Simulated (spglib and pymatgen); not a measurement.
# SnS2: a form to analyse

The cell below is in an arbitrary setting: basis, origin, orientation and order of atoms are not standard.

```
SnS2
1.0
    3.67585     0.00000    12.33895
    1.83792     3.18338    12.33895
   -1.83792     3.18338    12.33895
S Sn
4 2
Direct
  0.34670   0.11200   0.56990
  0.18003   0.61200   0.73656
  0.27656   0.84881   0.16642
  0.77656   0.34881   0.66642
  0.72831   0.73039   0.95151
  0.56164   0.23039   0.11817
```

Question: Reduce this cell to its standard setting and name the space group.

Answer: Hexagonal, point group 6mm, Pearson symbol hP6; the primitive cell holds 6 atoms. Sites, in one of the equivalent choices of origin:

Space group P6₃mc (No. 186); a = b = 3.676 Å, c = 12.339 Å, α = β = 90.00°, γ = 120.00°

```json
[
 {"atom": "Sn", "site": "2b", "symmetry": "3m.", "x": "0.6667", "y": "0.3333", "z": "0.1250"},
 {"atom": "S", "site": "2b", "symmetry": "3m.", "x": "0.3333", "y": "0.6667", "z": "0.2434"},
 {"atom": "S", "site": "2a", "symmetry": "3m.", "x": "0.0000", "y": "0.0000", "z": "0.0066"}
]
```

Coordinates from mp-9984 of the Materials Project (computed, not measured). (spglib and pymatgen; tolerance 0.01 Å.)
